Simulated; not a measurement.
## How far is this Cu₃TeAs₄ from the hull?

Computed with DFT PBE, scalar-relativistic, plane waves, PAW. Settings: cutoff 420 eV, Γ-centred meshes spaced at most about 0.3 Å⁻¹, and about 0.25 Å⁻¹ or finer for metals (2π included), Gaussian smearing. No spin polarisation.

Energies over the elements count from the elements' standard structures at the same level, with no fitted energy shifts.

These are static total energies at zero pressure. No dispersion correction is applied, so the spacing and binding between layers, chains or molecules are poorly described (CuTe Pmmn). These runs have no spin–orbit coupling, which can matter for Te. The reference forms of As and Te are held partly by dispersion forces, which this level lacks.

The competitors are the elements and 17 reference phases of this chemical system (from databases or known types, among them Cu2As, Cu2As3, Cu2Te, Cu3As, Cu3As4, Cu3Te, Cu3Te2, Cu5As2), relaxed at the same level; other known phases may be missing.

The candidate was reached from: TaCu3S4 type (P-43m).

```cif
data_structure
_symmetry_space_group_name_H-M 'P-43m'
_symmetry_Int_Tables_number 215
_cell_length_a 5.3955
_cell_length_b 5.3955
_cell_length_c 5.3955
_cell_angle_alpha 90.000
_cell_angle_beta 90.000
_cell_angle_gamma 90.000
_cell_volume 157.07
loop_
_atom_site_label
_atom_site_type_symbol
_atom_site_symmetry_multiplicity
_atom_site_Wyckoff_symbol
_atom_site_fract_x
_atom_site_fract_y
_atom_site_fract_z
_atom_site_occupancy
Cu1 Cu 3 d 0.00000 0.00000 0.50000 1
Te1 Te 1 a 0.00000 0.00000 0.00000 1
As1 As 4 e 0.32546 0.67454 0.67454 1
```

Q: Into what would it decompose?

A: Its formation energy is 0.264 eV/atom. The lowest competing mixture at this composition is this:

```
phase    space group   source  share of atoms  ΔE_f (eV/atom)
   Cu              -  element          0.2500         -0.0001
   As              -  element          0.5000         -0.0010
 CuTe  Pmmn (No. 59)      COD          0.2500          -0.064
```

The lowest database cells of Cu (-0.0001) and As (-0.0010) lie slightly below the reference, hence the non-zero entries.

The mixture lies at -0.017 eV/atom, and the candidate lies 0.28 eV/atom above it. The candidate matches no cell in the subsets of the Crystallography Open Database and the Materials Project at hand. A phase this far over the hull is unlikely to be made.
